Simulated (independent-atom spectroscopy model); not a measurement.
## X-ray reflectivity of MgO / Si

Model calculation of the specular X-ray reflectivity by Parratt recursion with Névot-Croce roughness and Henke factors; no beam divergence or background; θ is the grazing angle of incidence, not 2θ. Photon energy 10000 eV; layers from the top.

| layer | density (g/cm³) | thickness (nm) | roughness of its top (nm) |
| --- | --- | --- | --- |
| MgO | 3.27 | 5.09 | 0.68 |
| Si | 2.33 | substrate | 0.54 |

(θ (°), log₁₀ R): (0.100, 0.00), (0.150, -0.01), (0.200, -0.60), (0.250, -1.10), (0.300, -1.44), (0.350, -1.74), (0.400, -2.02), (0.450, -2.30), (0.500, -2.59), (0.550, -2.90), (0.600, -3.23), (0.650, -3.57), (0.700, -3.87), (0.750, -4.05), (0.800, -4.11), (0.850, -4.11), (0.900, -4.13), (0.950, -4.18), (1.000, -4.26), (1.050, -4.37), (1.100, -4.52), (1.150, -4.71), (1.200, -4.94), (1.250, -5.21), (1.300, -5.54), (1.350, -5.92), (1.400, -6.26), (1.450, -6.34), (1.500, -6.25), (1.550, -6.16), (1.600, -6.13), (1.650, -6.16), (1.700, -6.23), (1.750, -6.35), (1.800, -6.51), (1.850, -6.72), (1.900, -6.98), (1.950, -7.32), (2.000, -7.77), (2.050, -8.46)

The reflectivity stays below one half from 0.2° on. Away from its ends the grid shows 1 minimum deeper than 0.02 in log₁₀ R, and log₁₀ R is -8.5 at 2.05°.
